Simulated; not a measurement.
Cs in space group I4_1/amd (No. 141; Cs on 4b) at seven volumes, LDA (plane waves, PAW), each cell scaled uniformly from the relaxed one. The shape stayed fixed in effect, since the stress anisotropy was within the relaxation's tolerance of 0.05 GPa; P is the mean of the three normal stresses. One row is withheld.

```
V (Å³/atom)  P (GPa)
-----------  -------
93.133          0.25
96.203          0.15
99.274          0.07
102.344         0.00
105.414        -0.06
108.485        -0.12
111.555            ?
```

**Question.** Fit the shown pressures and predict the withheld one.

**Answer.** Third-order Birch–Murnaghan: P = (3/2)B₀(x^(7/2) − x^(5/2))[1 + (3/4)(B′ − 4)(x − 1)] with x = (V₀/V)^(2/3). Least squares on the six rows gives V₀ = 102.294 Å³/atom, B₀ = 2.228 GPa, B′ = 3.68. At V = 111.555, x = 0.9439 and P = -0.16 GPa. The run itself gave -0.16 GPa.

The first step of the workflow began from a Materials Project structure, measured or hypothetical; the Crystallography Open Database copy checked does not list it. It is not the phase usual at ambient conditions (space group No. 229). The cell was relaxed with LDA under the symmetry of its start; its stability against distortions is not shown here. Spin–orbit coupling is left out wherever it is not named.

Potentials: the earlier of the program's two PAW sets. The files were generated under PBE; for other functionals the program regenerates the frozen cores, and for LDA and PBEsol the local potential too.
